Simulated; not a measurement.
Si3N4 in space group Fd-3m (No. 227; Si on 16c, Si on 8b, N on 32e) at seven volumes, r²SCAN (plane waves, PAW), atoms relaxed at each in a fixed cubic cell. One row is withheld.

| V (Å³/atom) | P (GPa) | gap on the k-mesh (eV) |
|---|---|---|
| 7.506 | 36.77 | 4.45 |
| 7.753 | 22.61 | 4.30 |
| 8.001 | 10.44 | 4.16 |
| 8.248 | 0.01 | 4.03 |
| 8.495 | -8.94 | 3.90 |
| 8.743 | -16.61 | 3.77 |
| 8.990 | ? | ? |

Q: Fit the shown pressures and predict the withheld one.

A: P = (3/2)B₀(x^(7/2) − x^(5/2))[1 + (3/4)(B′ − 4)(x − 1)] with x = (V₀/V)^(2/3). Least squares on the six rows gives V₀ = 8.248 Å³/atom, B₀ = 322 GPa, B′ = 4.08. At V = 8.990, x = 0.9442 and P = -23.27 GPa. The run itself gave -23.17 GPa.

Q: Do the same for the gap.

A: A parabola in y = ln(V/V₀) gives E_g = 4.03 + (-4.4)y + (1)y² eV; at y = 0.0861 the fit with unrounded coefficients gives 3.65 eV. The run gave 3.66 eV.

The r²SCAN relaxation kept the symmetry of its start; of distortions, only those at the zone centre were tested.

Potentials: the earlier of the program's two PAW sets. The files were generated under PBE; for other functionals the program regenerates the frozen cores, and for LDA and PBEsol the local potential too.
